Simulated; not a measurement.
Notes on TlIn

```
In Tl
1.0
     0.00000    3.80892    3.80892
     3.80892    0.00000    3.80892
     3.80892    3.80892    0.00000
In Tl
2 2
Cartesian
  0.0000 0.0000 0.0000
  1.9045 1.9045 1.9045
  3.8089 3.8089 3.8089
  5.7134 5.7134 5.7134
```

Level: PBE, no spin polarisation; 420 eV; 8×8×8 Γ-centred mesh; fermi-dirac occupations (width 0.0585 eV); the program, fixed geometry.

Question: Give the Bader charges.

Answer: Bader charges in e: Tl -0.04, In +0.04. In the mean In gives up most and Tl takes most.

Question: Describe some of the short contacts.

Answer: In–In at 3.30 Å: least valence density 0.14 e/Å³ and ELF 0.32 there. Tl–Tl at 3.30 Å: least valence density 0.14 e/Å³ and ELF 0.17 there. In–Tl at 3.30 Å: least valence density 0.14 e/Å³ and ELF 0.22 there. These are pseudo-fields; inside the PAW spheres they differ from the all-electron ones.

Question: Is there a gap?

Answer: It is a metal, with about 1.5 states/eV a cell as the mean within 0.25 eV of the Fermi level, mostly In p (36 %), Tl p (31 %) and In s (15 %).

Question: What is the formation energy?

Answer: 0.04 eV an atom against the elements' usual phases (free molecules for gases, crystals otherwise, with no correction for O₂ or N₂), too near zero to call. Relaxing would lower it.

Question: What does the stress say?

Answer: The pressure is 2.5 GPa (compression positive), so with the atoms held at these fractions the cell would first expand.

Origin: a known structure type with other elements, at an estimated volume, so it need not be a known compound.

The run behind this (4 atoms in its input) needed 26 s (wall time) on one thread (processor not recorded). The program was a development build.
